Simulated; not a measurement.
# Relaxing a structure of Hf

The start is a generated cell, Hf placed in the AFLOW prototype A_hP4_194_f (as in C). The structure is fully relaxed (lattice and positions, P = 0) with r2SCAN (plane waves to 500 eV, PAW, scalar-relativistic). The first steps use a coarse 10×10×5 k-mesh.

Input geometry:
```
CELL_PARAMETERS angstrom
      3.96134     0.00000     0.00000
     -1.98067     3.43062     0.00000
      0.00000     0.00000     6.60697
ATOMIC_POSITIONS crystal
  Hf 0.33333 0.66667 0.05995
  Hf 0.66667 0.33333 0.55995
  Hf 0.66667 0.33333 0.94005
  Hf 0.33333 0.66667 0.44005
```

- Outcome = The space group goes from P6₃/mmc (No. 194) to P6/mmm (No. 191), with 2 atoms in the primitive cell
- Volume change = +38.4 %, from 22.45 to 31.07 Å³/atom
- Shortest distances (start → end) = The closest pairs of elements (up to four, under 3.6 Å), start → end: Hf–Hf 2.42 → 2.72 Å
- Band gap at the end = no gap (metallic)
- Optimiser moves = 18

The end point of the relaxation:

```cif
data_Hf2
_chemical_formula_sum 'Hf2'
_space_group_name_H-M_alt 'P6/mmm'
_space_group_IT_number 191
_space_group_name_Hall '-P 6 2'
_cell_length_a 5.13682
_cell_length_b 5.13682
_cell_length_c 2.71896
_cell_angle_alpha 90.000
_cell_angle_beta 90.000
_cell_angle_gamma 120.000
loop_
_atom_site_label
_atom_site_type_symbol
_atom_site_symmetry_multiplicity
_atom_site_Wyckoff_symbol
_atom_site_fract_x
_atom_site_fract_y
_atom_site_fract_z
_atom_site_occupancy
Hf1 Hf 2 c 0.33333 0.66667 0.00000 1
```

Final values are on a 11×11×17 k-mesh of the relaxed cell. The start holds a very short contact (Hf–Hf 2.42 Å). No spin polarisation in the result.

The run could not lose the symmetry of its start: the end is stationary, and may be a saddle point rather than a minimum.

The relaxed structure here is a generated cell of Hf: the first start was made by placing the elements on the sites of a structure type, and the end was not matched to a known phase here, so it may be hypothetical. Known forms of Hf include space group No. 194.
